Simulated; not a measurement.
A cold calorimeter or bolometer resolves small energies when its absorber holds little heat, and in an insulator that falls as (T/Θ)³.

The yardstick is Si. A cube of 10 mm edge at 1 K; all rows have a gap at this level.

Levels of theory: Debye temperature: LDA, elastic tensor, Hill average; volume per atom, density: LDA, relaxed cell.

Runs started from generated or typed cells of the structure named: Si; CdSiP2. Run without spin polarisation: BiVO4. Its cell is the tetragonal scheelite form, which the real crystal takes only at high temperature; at 1 K BiVO4 is monoclinic, so its row stands for a hypothetical cold crystal. Spin–orbit coupling is left out unless named.

```csv
crystal,Debye temperature (K),V (Å³/atom),density (g/cm³)
ZnGeP2 (chalcopyrite),438,19.18,4.33
BiVO4 (I4₁/a),388,12.21,7.34
"Si (diamond type), reference",631,19.71,2.37
CdSiP2 (chalcopyrite),392,20.40,4.12
```

The figures follow from the printed values by these rules: C per volume = 1944 J/(K·mol)(T/Θ)³/(0.6022 V) = 3228 (T/Θ)³/V; thermodynamic noise = √(k_B T² C_total); relative noise = noise/noise_ref.

Question: Work out C, noise and relative noise for ZnGeP2.

Answer: 
- C = 3228 × (1/438)³/19.18 = 2.003e-6 J/K per cm³
- noise: 1 × √(1.3806×10⁻²³ × 2.003e-6 × 1.00)/1.602×10⁻¹⁹ = 32830 eV
- relative noise: 32830/18730 = 1.75

Question: Which order results for relative noise (lowest first)?

Answer: The same steps for every row:

| crystal | C (J/K per cm³) | noise (eV) | noise (relative) |
|---|---|---|---|
| ZnGeP2 (chalcopyrite) | 2.003e-6 | 32830 | 1.75 |
| BiVO4 (I4₁/a) | 4.526e-6 | 49340 | 2.6 |
| Si (diamond type), reference | 6.519e-7 | 18730 | 1.00 |
| CdSiP2 (chalcopyrite) | 2.627e-6 | 37590 | 2.0 |

Ranking by relative noise, lowest first: Si (1.00 ± 0.092), ZnGeP2 (1.75 ± 0.16), CdSiP2 (2.0 ± 0.19), BiVO4 (2.6 ± 0.24). The ± follows from allowances picked for this note (Debye temperature 6 %, volume per atom 4 %), carried to first order and added in quadrature, each row's own inputs moving alone; ≈ joins neighbours closer than their two ± added in quadrature. At the edge of that rule, so that a last digit could turn the call: ZnGeP2 and CdSiP2. 0 of the 3 others clearly beat the reference on this figure.

Θ comes from averaged elastic constants. Free carriers, two-level defects, nuclear spins and metal films add heat capacity that the Debye law lacks. Where several phases of a formula are at hand, those over 0.1 eV/atom above the lowest were not drawn (by r²SCAN where it compared them, else by the largest value; a layered or molecular lowest phase counts only with a dispersion term); other phases could lie lower still. The rows are a sample and no shortlist: familiar crystals first, some related and some not, whatever their agreement with measurement; tables with many equal figures were not kept. Limits of the draw: gap over 1 eV but for Si, Ge and GaAs, no magnets; for moduli and speeds, an anisotropy index under 2.5, no layered crystals; no unfamiliar magnets, and cubic perovskites only if shown or known to be stable. As a rule kept out of such tables: 4f compounds, open-shell compounds run without a Hubbard term, cells found unstable in the tests at hand, cells close to a higher symmetry, and runs set to a pressure or over 12 % in volume from the crystal's fullest run.
